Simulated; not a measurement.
Method: DFT PBE, scalar-relativistic, plane waves, PAW. Settings: cutoff 420 eV, Γ-centred meshes spaced at most about 0.3 Å⁻¹, and about 0.25 Å⁻¹ or finer for metals (2π included), Gaussian smearing. No spin polarisation.

These are static total energies at zero pressure.

Compare these two cells of BaOs, each relaxed at this level.

A.

```
CELL_PARAMETERS angstrom
1.65975 0.95825 5.03949
-1.65975 0.95825 5.03949
0.00000 -1.91651 5.03949
ATOMIC_POSITIONS crystal
Ba 0.00000 0.00000 0.00000
Os 0.50000 0.50000 0.50000
```

B.

```
CELL_PARAMETERS angstrom
3.20220 0.00000 0.00000
-1.60110 2.77319 0.00000
0.00000 0.00000 5.21216
ATOMIC_POSITIONS crystal
Ba 0.00000 0.00000 0.50000
Os 0.66667 0.33333 0.00000
```

Question: Which form is favoured at zero pressure, and by what margin per atom?

Answer: They are level within the accuracy (4 meV/atom apart, with B the lower in these runs). A has the CuPt (L1_1) type, space group R-3m (No. 166), 24.0 Å³/atom and no gap on its mesh; B has space group P-6m2 (No. 187), 23.1 Å³/atom and no gap. Even the lower one lies +1.53 eV/atom against the reference forms of the elements (uncorrected), so neither is stable at this level. In A, Ba is surrounded by 6 Os at 3.17 Å and 6 Ba at 3.32 Å; Os has 6 Ba at 3.17 Å and 6 Os at 3.32 Å. In B, Ba has 6 Os at 3.20 Å and 6 Ba at 3.20 Å; around Os lie 6 Ba at 3.20 Å and 6 Os at 3.20 Å. Both come from invented guesses.

The k mesh leaves some 4 meV/atom of noise in the energy of each metallic cell. Spin–orbit coupling, which can matter for Os, is left out. Cells relaxed within their symmetry can be saddle points.
